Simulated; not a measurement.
Given:

SnS2:
```cif
data_S2Sn
_chemical_formula_sum 'Sn1 S2'
_space_group_name_H-M_alt 'P-3m1'
_space_group_IT_number 164
_space_group_name_Hall '-P 3 2"'
_cell_length_a 3.66928
_cell_length_b 3.66928
_cell_length_c 5.80754
_cell_angle_alpha 90.000
_cell_angle_beta 90.000
_cell_angle_gamma 120.000
loop_
_atom_site_label
_atom_site_type_symbol
_atom_site_symmetry_multiplicity
_atom_site_Wyckoff_symbol
_atom_site_fract_x
_atom_site_fract_y
_atom_site_fract_z
_atom_site_occupancy
Sn1 Sn 1 a 0.00000 0.00000 0.00000 1
S1 S 2 d 0.33333 0.66667 0.25455 1
```

This is the PBE+D3(BJ)-relaxed structure.

Problem. All from DFT-PBE+D3(BJ) with PAW potentials, unless another level is named. Give the Bader charges.

Solution. Sn +1.55, S -0.78 e.

The cell was relaxed with PBE+D3(BJ) under the symmetry of its start; of distortions, only those at the zone centre were tested. Scalar-relativistic: spin–orbit coupling is off unless named, which matters more the heavier the elements.

Potentials: the later of the program's two PAW sets.
